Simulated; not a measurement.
A: Mg2Ge (anti-fluorite), a = 6.4212 Å, b = 6.4212 Å, c = 6.4212 Å, α = 90.00°, β = 90.00°, γ = 90.00°
B: CsPbCl$_{3}$ (cubic perovskite), a = 5.7356 Å, b = 5.7356 Å, c = 5.7356 Å, α = 90.00°, β = 90.00°, γ = 90.00°
C: hypothetical PbTe (zinc blende), a = b = c = 7.3355 Å, α = β = γ = 90.00°

Scan: energy over volume and axial ratio (atoms clamped). One method and one kind of scan serve all of them; meshes and ranges differ. All were relaxed with their symmetry unable to fall. PbTe was placed on the zincblende prototype; in this space group it isn't among the measured cells at hand, so it is a hypothetical phase, unless it forms under other conditions; the measured ambient cells at hand have space group No. 225. Spin-orbit coupling is left out. This is a high-temperature form of CsPbCl3.

Question: Order them by shear modulus C′ = (C11 − C12)/2 (fitted) (highest first) at the level PBE (plane waves to 420 eV, PAW, scalar-relativistic).

Answer: A (43 GPa), B (20 GPa), C (2 GPa)

(A scan under strain: stresses follow from slopes of the energy per volume, elastic moduli from its curvatures.)
